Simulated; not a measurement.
# AcP in the CrB-type structure

Method: PBE, scalar-relativistic; no spin polarisation; PAW, 600 eV, 8×8×8 k-mesh, Gaussian smearing of 0.05 eV; PAW files: the program's generated set soft_2.

```
Ac P
1.0
     2.07148   -5.99977    0.00000
     2.07148    5.99977    0.00000
     0.00000    0.00000    4.71293
Ac P
2 2
Cartesian
  2.0715 -4.5001 1.1782
  2.0715 4.5001 3.5347
  2.0715 -1.4620 1.1782
  2.0715 1.4620 3.5347
```

This is a trial structure made by placing the elements on a prototype's sites, so it needn't be the stable form.

The cell is relaxed to zero pressure at this level.

The cell has space group Cmcm (read at 0.01 Å). In it the stress is 0.07, 0.04, 0.12, 0.00, 0.00, 0.00 GPa and the largest force component 0.006 eV/Å. Each change below starts from this cell, without further relaxation. Stress is in GPa, positive in compression, in the order xx, yy, zz, yz, xz, xy; energies are counted from the cell above and are free energies with the smearing's entropy, which match forces and stress in a metal.

What happens when atom 2 (Ac) is moved by 0.02 Å along z?

The energy changes by 0.9 meV per cell, and the force on it along the shift is -0.087 eV/Å (−F/u = 4.37 eV/Å²). Stress: 0.08, 0.04, 0.13, -0.02, 0.00, 0.00.
```
atom  Fx (eV/Å)      Fy      Fz
 Ac1      0.000  -0.002   0.032
 Ac2      0.000   0.001  -0.087
  P3      0.000   0.006   0.052
  P4      0.000  -0.005   0.004
```

What happens when atom 2 (Ac) is moved by 0.12 Å along y?

The energy changes by 34.9 meV per cell, and the force on it along the shift is -0.567 eV/Å (−F/u = 4.72 eV/Å²). Stress: -0.69, -0.54, 0.24, 0.00, 0.00, 0.00.
| atom | Fx (eV/Å) | Fy | Fz |
| --- | --- | --- | --- |
| Ac1 | 0.000 | 0.406 | 0.000 |
| Ac2 | 0.000 | -0.567 | 0.000 |
| P3 | 0.000 | 0.061 | 0.000 |
| P4 | 0.000 | 0.099 | 0.000 |

A single strain component, atoms carried along, gave the stress 0.07, 0.05, 0.11, -0.94, 0.00, 0.00. Which component, and about how large?

An engineering strain of 2 % in yz; the energy changes by 6.9 meV per cell.

What stress follows from an engineering strain of -2 % in xy, atoms carried along?

0.06, 0.06, 0.13, 0.00, 0.00, 0.15 GPa; the energy changes by 1.1 meV per cell.
```tsv
atom	Fx (eV/Å)	Fy	Fz
Ac1	-0.070	-0.001	0.000
Ac2	0.070	0.001	0.000
P3	0.017	0.006	0.000
P4	-0.017	-0.006	0.000
```
The change of the stress over the strain gives a clamped-atom stiffness of about 7.4 GPa for this component.
In a harmonic crystal the energy would rise by V(½Cε² − σ₀ε), with σ₀ the stress of the unstrained cell, = 1.1 meV, which matches.

All atoms and the cell are disturbed at random:
```
CELL_PARAMETERS angstrom
1.98180 -6.02185 0.05941
2.10185 6.06330 -0.07116
-0.01336 -0.05128 4.65250
ATOMIC_POSITIONS crystal
Ac 0.86154 0.12582 0.24705
Ac 0.10405 0.84157 0.75027
P 0.62606 0.38983 0.25789
P 0.40836 0.64278 0.74480
```
Give the energy change, the stress and the forces.

157.4 meV per cell; stress 3.80, 0.78, 3.51, 0.99, 0.60, 0.40 GPa. The gap on the mesh goes from zero (metallic) to 0.25 eV.
| atom | Fx (eV/Å) | Fy | Fz |
| --- | --- | --- | --- |
| Ac1 | 0.374 | -0.665 | -0.023 |
| Ac2 | 0.391 | 0.599 | 0.169 |
| P3 | -0.402 | -0.175 | -0.251 |
| P4 | -0.363 | 0.241 | 0.105 |

These numbers lack spin–orbit coupling.

Run times: 6 timed runs behind this (PBE single point; inputs of 4 atoms) took 29 s to 2.1 min of wall time each (median 49 s), on 2 threads of Arm Neoverse V1. Launch command: `dft run input.yaml --threads 2 --pin off --max-ram 3072MiB --backend cpu --events-out ev --progress --plain --runs-dir out`. The hosts were shared, and the program was a development build.
